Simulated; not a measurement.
TlI (CsCl type)

```xyz
2
Lattice="4.1368 0.0000 0.0000 0.0000 4.1368 0.0000 0.0000 0.0000 4.1368" Properties=species:S:1:pos:R:3 pbc="T T T"
Tl     0.0000     0.0000     0.0000
I      2.0684     2.0684     2.0684
```

In this cell atom 2 (I, nearest neighbour Tl at 3.583 Å; its periodic images, 4.1 Å or more away, move with it) is moved by s along Cartesian [111], unit vector (0.577, 0.577, 0.577); all other atoms and the cell stay fixed.

Level of theory: PBEsol (plane waves to 420 eV, PAW, scalar-relativistic). k mesh 7×7×7 (Γ-centred), Fermi-Dirac smearing 0.05 eV. Energies are smeared free energies. Spin-orbit coupling is left out, though I and Tl are heavy. TlI was relaxed with its symmetry unable to fall. The zero of ΔE is the undisplaced structure.

Question: Estimate the ΔE (meV/cell) for s (Å) = -0.720, -0.432, -0.288, -0.144, 0.144.

Answer: 
```csv
s (Å),ΔE (meV/cell)
-0.720,248.4
-0.432,48.0
-0.288,16.2
-0.144,3.3
0.144,3.3
```

(For displaced atoms, the force is minus the slope of the energy, and its curvature is a force constant, which sets phonon frequencies.)
